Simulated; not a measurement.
Crystals of one structure type (rock salt), relaxed and computed with r²SCAN (plane waves, PAW); HSE06 gaps on those cells.

| crystal | a (Å) | gap (eV) | HSE06 gap (eV) | ΔH_f (eV/atom) | B₀ by P(V) fit (GPa) | electron conductivity mass (mₑ) |
|---|---|---|---|---|---|---|
| BeS | 4.634 | 1.33 | 1.73 | -0.60 | 111 | 0.37 |
| MgO | 4.207 | 5.68 | 6.52 | -2.94 | 166 | 0.36 |
| MgS | 5.205 | 3.47 | 3.80 | -1.67 | 79.8 | 0.35 |
| PbS | 5.975 | 0.70 | 0.88 | -0.66 | 57.7 | 0.17 |

Typed or built starts, not in the databases checked: BeS, rock salt. All cells were relaxed under the symmetry of their starts (and spin orders); stability against distortions was not tested throughout. Scalar-relativistic: spin–orbit coupling is off unless named, which matters more the heavier the elements.

Potentials: the earlier of the program's two PAW sets.

Formation energies count from the lowest solids of the elements computed at the same level, not from gases.
